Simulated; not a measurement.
CdTe:
```
CELL_PARAMETERS angstrom
      0.00000     3.28201     3.28201
      3.28201     0.00000     3.28201
      3.28201     3.28201     0.00000
ATOMIC_POSITIONS crystal
  Te 0.75000 0.75000 0.75000
  Cd 0.00000 0.00000 0.00000
```

Relaxed with HSE06.

### Question
Give charges and volumes of the independent atoms from Bader basins, with the unnamed program at the HSE06 level (PAW).

### Answer


```tsv
atom	Bader charge (e)	Bader volume (Å³)
Te1	-0.63	45.8
Cd2	+0.63	24.8
```

Space group F-43m (zinc blende). The cell was relaxed with HSE06 under the symmetry of its start. Spin–orbit coupling is left out wherever it is not named.

Potentials: the later of the program's two PAW sets.
